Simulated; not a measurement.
CeS (rock salt, Fm-3m) is relaxed with r²SCAN in a plane-wave PAW code. What lattice parameters of the conventional cell result?

a = 5.685 Å.

Is it a metal or does it have a gap at this level?

No gap at this level.

The workflow started from a Materials Project entry (that database holds measured and hypothetical structures alike); the Crystallography Open Database files this formula in space group No. 225, but the cells were not matched. Whether it is the stable phase at ambient conditions was not checked. The cell was relaxed with r²SCAN under the symmetry of its start; of distortions, only those at the zone centre were tested. No spin polarisation was allowed. The 4f shell is in the valence. No Hubbard U is applied. Spin–orbit coupling is left out wherever it is not named.

Potentials: the later of the program's two PAW sets.
